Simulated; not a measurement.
VGeN4Si:
```yaml
crystal:
  lattice:
    - [2.94267, 0.00000, 0.00000]
    - [-1.47133, 2.54842, 0.00000]
    - [0.00000, 0.00000, 41.00000]
  atoms:
    - { symbol: N, position: [0.66667, 0.33333, 0.41332] }
    - { symbol: Si, position: [0.00000, 0.00000, 0.42556] }
    - { symbol: N, position: [0.00000, 0.00000, 0.46833] }
    - { symbol: V, position: [0.33333, 0.66667, 0.49658] }
    - { symbol: N, position: [0.00000, 0.00000, 0.52450] }
    - { symbol: Ge, position: [0.00000, 0.00000, 0.57030] }
    - { symbol: N, position: [0.66667, 0.33333, 0.58668] }
```
The run is spin-polarised; directions of the spins, atom by atom: 0 0 0 ↑ 0 0 0.
The layer is periodic in x and y and isolated along z.

Relaxed with PBE.

### Question
All from PBE in a plane-wave PAW code, unless another level is named. Give the electronic character.

### Answer
metallic.

### Question
What about the work function?

### Answer
5.89 from the upper, 5.35 eV from the lower vacuum level.

Space group P3m1 (Janus MA2Z4-type). The layer was typed in or built on a layer type; whether it exists free-standing was not checked. The cell was relaxed with PBE under the symmetry of its start; its stability against distortions is not shown here. Spin order of the final state: ferromagnetic, chosen from 2 collinear starts compared on coarse meshes (ties went to the first, and starts can fall back to one state), not a proven ground state. No Hubbard U is applied.

Potentials: the later of the program's two PAW sets.
